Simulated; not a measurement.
An input:

Input:
```yaml
crystal:
  lattice:
    - [-1.6970667711, 1.6970667711, 2.2625709915]
    - [1.6970667711, -1.6970667711, 2.2625709915]
    - [1.6970667711, 1.6970667711, -2.2625709915]
  atoms:
    - { symbol: In, position: [0.0, 0.0, 0.0] }
kpoints:
  mp_grid: { grid: [17, 17, 17] }
  band_path:
    path:
      - [[0.0, 0.0, 0.0], [0.0, 0.0, 0.5], [0.25, 0.25, 0.25], [0.0, 0.5, 0.0], [0.0, 0.0, 0.0], [0.5, 0.5, -0.5], [0.3906479606, 0.6093520394, -0.3906479606]]  # Γ-X-P-N-Γ-M-S
      - [[-0.3906479606, 0.3906479606, 0.3906479606], [0.0, 0.0, 0.0]]  # S_0-Γ
      - [[0.0, 0.0, 0.5], [-0.2812959211, 0.2812959211, 0.5]]  # X-R
      - [[0.5, 0.5, -0.2812959211], [0.5, 0.5, -0.5]]  # G-M
    npoints: 12
basis: { xc_grid: 2 }
hamiltonian:
  xc: pbe
  dispersion: d3bj
  pseudopotentials: { paw: { folder: ./paw }, kind: paw }
scf:
  n_extra_bands: 8
  convergence: { dr2_threshold: 0.0000000001 }
  occupations: { method: gaussian, width: 0.1 }
checkpoint: { write: metal.run }
output:
  forces: true
  stress: true
  eigenvalues: true
  cutoff_correction: 700 eV
  dos:
    e_range: [-15.0, 12.0]
    de: 0.05
    nscf_kmesh: { grid: [26, 26, 26] }
    projected: { site_lists: { cell: [In] } }
```

How many symmetry operations and irreducible k-points will the run report?

16 operations, 405 of 4913 k-points.

With a cutoff of 420 eV, how many plane waves at Γ?

519.

It took around 28 core-seconds (rough) on shared server cores.

Space group I4/mmm (body-centred tetragonal). Its axis ratio c/a = 1.33 departs by over 6 % from that of the usual cell of this phase: another minimum, or an error of the functional. The cell was relaxed with PBE+D3(BJ) under the symmetry of its start; its stability against distortions is not shown here. The pairwise dispersion correction was not fitted to metals.

Potentials: the earlier of the program's two PAW sets.

The program is a plane-wave DFT code.
